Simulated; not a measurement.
## BN in Pm-3m

Space group Pm-3m (No. 221); a = b = c = 2.312 Å, α = β = γ = 90.00°

| atom | site | symmetry | x | y | z |
|---|---|---|---|---|---|
| B | 1a | m-3m | 0.0000 | 0.0000 | 0.0000 |
| N | 1b | m-3m | 0.5000 | 0.5000 | 0.5000 |

In a 2×2×2 supercell of the conventional cell, repeated periodically, the N atom at (0.5000, 0.5000, 0.5000) of the first cell is removed; no atom relaxes.

Q: Which space group has the crystal after this change?

A: Cubic, point group m-3m (order 48, from 48), Pearson symbol cP15. (No energy is implied.) Sites in one of the equivalent settings:

Space group Pm-3m (No. 221); a = b = c = 4.6236 Å, α = β = γ = 90.00°

| atom | site | symmetry | x | y | z |
|---|---|---|---|---|---|
| B | 8g | .3m | 0.2500 | 0.2500 | 0.2500 |
| N | 3d | 4/mm.m | 0.0000 | 0.0000 | 0.5000 |
| N | 3c | 4/mm.m | 0.0000 | 0.5000 | 0.5000 |
| N | 1b | m-3m | 0.5000 | 0.5000 | 0.5000 |

Cell and atoms are relaxed ones (r2SCAN, not spin-polarised, no dispersion term). The cell is a decorated prototype, which may or may not be a known phase. By spglib and pymatgen, symprec 0.01 Å.
